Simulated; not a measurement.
CsF:
```
CsF
1.0
    0.00000     2.97808     2.97808
    2.97808     0.00000     2.97808
    2.97808     2.97808     0.00000
Cs F
1 1
Direct
  0.00000   0.00000   0.00000
  0.50000   0.50000   0.50000
```

Relaxed with PBEsol. Special points in fractions of this cell's reciprocal vectors: Γ (0.000, 0.000, 0.000); X (0.500, 0.000, 0.500); U (0.625, 0.250, 0.625); K (0.375, 0.375, 0.750); L (0.500, 0.500, 0.500); W (0.500, 0.250, 0.750).

Task: List the band energies nearest the valence-band maximum at these points for PBEsol in a plane-wave PAW code.

Result: In eV from the valence-band maximum; about four levels below and three above (degenerate sets whole), none deeper than 8.9 eV; points with the same levels are listed once.

| k | below | above |
|---|---|---|
| Γ | -4.84 -4.84 -4.84 -0.41 -0.41 -0.41 | 5.39 8.10 8.10 8.10 |
| X | -5.40 -5.40 -0.21 -0.21 0.00 | 5.64 7.68 10.78 |
| U | -5.22 -0.52 -0.48 -0.07 | 6.56 8.65 9.02 |
| L | -4.88 -4.88 -0.96 -0.86 -0.86 | 6.64 9.46 9.46 |
| W | -5.10 -0.83 -0.12 -0.12 | 7.58 7.58 8.75 |

Space group Fm-3m (rock salt). The cell was relaxed with PBEsol under the symmetry of its start; of distortions, only those at the zone centre were tested. Spin–orbit coupling is left out wherever it is not named.

Potentials: the later of the program's two PAW sets.
